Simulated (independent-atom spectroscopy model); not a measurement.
Microprobe k-ratios of SrTiO₃

Material: SrTiO₃, density 5.12 g/cm³ (nominal value). k-ratios are calculated against notional pure-element standards by Monte Carlo with 8000 tracks; absorption is included, secondary fluorescence is not, and H to Be give no line. Absorption of lines under 1 keV comes from tables that are poor there, so their k-ratios are uncertain by tens of per cent; lines near an edge of the matrix are ill-defined too.

Beam 20 keV at normal incidence, take-off angle 40°.

| line | mass share (%) | k-ratio | k / mass fraction | escaping fraction | mean depth (nm) |
| --- | --- | --- | --- | --- | --- |
| Sr Lα | 47.7 | 0.407 | 0.85 | 0.66 | 570 |
| Ti Kα | 26.1 | 0.239 | 0.92 | 0.89 | 510 |
| O Kα | 26.2 | 0.0445 | 0.17 | 0.08 | 620 |

Run: 0.87 s of CPU time on 1 thread of Intel(R) Xeon(R) Processor @ 2.60GHz (shared host), peak memory 0.87 GiB. The time includes the standards where they had not yet been cached.
